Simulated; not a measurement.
MoS2:
```
MoS2
1.0
    3.12222     0.00000     0.00000
   -1.56111     2.70392     0.00000
    0.00000     0.00000    12.07786
Mo S
2 4
Direct
  0.33333   0.66667   0.25000
  0.66667   0.33333   0.75000
  0.33333   0.66667   0.62132
  0.66667   0.33333   0.12132
  0.66667   0.33333   0.37868
  0.33333   0.66667   0.87868
```

Cartesian axes are those of the cell as given.

Q: Give the high-frequency dielectric tensor and the Born effective charge tensors of the independent atoms from DFPT, plane-wave PAW LDA.

A: 
ε∞:
```
15.4  0.00  0.00
0.00  15.4  0.00
0.00  0.00  7.38
```
Z* of atom 1 (Mo), rows: field, columns: displacement, in e:
```
-1.16   0.00   0.00
 0.00  -1.16   0.00
 0.00   0.00  -0.83
```
Z* of atom 3 (S), rows: field, columns: displacement, in e:
```
0.58  0.00  0.00
0.00  0.58  0.00
0.00  0.00  0.42
```

Born charges measure polarisation by displacement and can exceed static charges by far.

Space group P6_3/mmc. The LDA relaxation kept the symmetry of its start; phonons on a q-mesh show no instability. No spin polarisation was allowed. A crystal of weakly bound layers computed without a dispersion correction: the cell and the soft elastic constants depend strongly on that. Scalar-relativistic: spin–orbit coupling is off unless named, which matters more the heavier the elements.

Potentials: the later of the program's two PAW sets.
